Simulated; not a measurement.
V (bcc (W type)), relaxed and computed with several functionals (plane waves, PAW). Much of their spread follows the volume that each gives.

| functional | V (Å³/atom) | B₀ by P(V) fit (GPa) |
|---|---|---|
| LDA | 12.52 | 210 |
| PBE | 13.45 | 182 |
| r²SCAN | 13.28 | ? |
| PBEsol | 12.94 | 197 |

Problem. Fit a straight line to ln B₀ against ln V and predict the withheld value.

Solution. Least squares on the 3 shown rows: ln B₀ = -2.00 × ln V + (10.403), with a scatter of 0 %. For r²SCAN this gives 187. The run itself gave 192, outside the scatter: the line misses something about this case.

All cells were relaxed under the symmetry of their starts (and spin orders); stability against distortions was not tested throughout. Rows with no word on spin ran without spin polarisation.

Potentials: the earlier of the program's two PAW sets. The files were generated under PBE; for other functionals the program regenerates the frozen cores, and for LDA and PBEsol the local potential too.

The program is a plane-wave DFT code.
